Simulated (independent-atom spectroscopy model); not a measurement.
Simulated survey. Each area is atoms × Dirac-Hartree-Slater cross section × dipole angular factor (unpolarised light) × TPP-2M mean free path, with flat transmission and tabulated elemental binding energies, so there are no chemical shifts. The TPP-2M gap parameter is set to 0, which shortens the paths if the solid is an insulator. At this photon energy non-dipole terms are ignored and TPP-2M is extrapolated. Listed are full shells bound by more than 14 eV, with kinetic energy above 150 eV and area above 1 % of the strongest (a doublet is listed only if both partners pass the cuts on binding and kinetic energy, and then whole if its stronger partner passes 1 %); Auger lines and the 2s levels of N, O and F are left out, and shallow levels are bands in real solids. Conditions: photon energy 5414.7 eV, 54.7° between source and analyser; density 8.597 g/cm³.

Question: Which composition gives this spectrum?

```
binding energy (eV)  relative intensity
               16.9                 1.6
               17.7                 1.2
               73.5                 9.5
              122.9                 4.4
              153.6                 5.0
              293.2                 4.3
              333.5                 2.4
              414.2                 2.1
              443.9                12.4
              451.4                 8.8
              665.3                32.4
              703.2                17.9
              778.1                 3.1
              793.2                 1.6
              827.2                19.0
              925.1                 4.2
             1292.0                13.3
             1333.0                 9.7
             1676.0                15.3
             1842.0                 8.0
             2047.0                 6.0
             3730.0               100.0
             3938.0                50.4
             4238.0                29.9
```

In this model the signal per atom, relative to the largest, is 1.00 for the peak at 3730.0, 0.764 for the peak at 1676.0, 0.212 for the peak at 925.1.

A. Dy₆InCo₂
B. Dy₃In₄Co₂
C. DyInCo₂
D. DyIn₅Co

Answer: D. Assignments: 16.9 In 4d5/2, 17.7 In 4d3/2, 73.5 In 4p, 122.9 In 4s, 153.6 Dy 4d, 293.2 Dy 4p3/2, 333.5 Dy 4p1/2, 414.2 Dy 4s, 443.9 In 3d5/2, 451.4 In 3d3/2, 665.3 In 3p3/2, 703.2 In 3p1/2, 778.1 Co 2p3/2, 793.2 Co 2p1/2, 827.2 In 3s, 925.1 Co 2s, 1292.0 Dy 3d5/2, 1333.0 Dy 3d3/2, 1676.0 Dy 3p3/2, 1842.0 Dy 3p1/2, 2047.0 Dy 3s, 3730.0 In 2p3/2, 3938.0 In 2p1/2, 4238.0 In 2s. Intensity over signal per atom gives In 100.0/1.00 ≈ 100, Dy 15.3/0.764 ≈ 20, Co 4.2/0.212 ≈ 20, in the ratio 5 : 1 : 1.
